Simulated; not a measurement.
Ga:
```
CELL_PARAMETERS angstrom
      2.91902     0.00000     0.00000
     -1.45951     2.52794     0.00000
      0.00000     0.00000     4.82298
ATOMIC_POSITIONS crystal
  Ga 0.33333 0.66667 0.75000
  Ga 0.66667 0.33333 0.25000
```

Relaxed with PBEsol. Special points in fractions of this cell's reciprocal vectors: Γ (0.000, 0.000, 0.000); M (0.500, 0.000, 0.000); K (0.333, 0.333, 0.000); A (0.000, 0.000, 0.500); L (0.500, 0.000, 0.500); H (0.333, 0.333, 0.500).

List the band energies nearest the Fermi level at these points for PBEsol with spin–orbit coupling in a plane-wave PAW code.

In eV from the Fermi level; about four levels below and three above (degenerate sets whole), none deeper than 8.9 eV; points with the same levels are listed once.

| k | below | above |
|---|---|---|
| Γ | -5.08 -5.08 -4.24 -4.24 | 10.30 10.30 10.54 10.54 |
| M | -5.62 -5.62 -4.97 -4.97 | 0.60 0.60 0.61 0.61 |
| K | -3.69 -3.69 -2.35 -2.35 | 2.54 2.54 2.63 2.63 |
| A | – | 3.61 3.61 3.61 3.61 |
| L | -3.25 -3.25 -3.25 -3.25 | 7.04 7.04 7.04 7.04 |
| H | -0.70 -0.70 -0.62 -0.62 | 9.18 9.18 9.24 9.24 |

Space group P6_3/mmc (hcp (Mg type)). The start of the workflow was typed in or built on a structure type; neither database checked (COD, Materials Project) lists it. It is not the phase usual at ambient conditions (space group No. 64). The cell was relaxed with PBEsol under the symmetry of its start. At this level the phase is mechanically unstable.

Potentials: the earlier of the program's two PAW sets. The files were generated under PBE; for other functionals the program regenerates the frozen cores, and for LDA and PBEsol the local potential too.
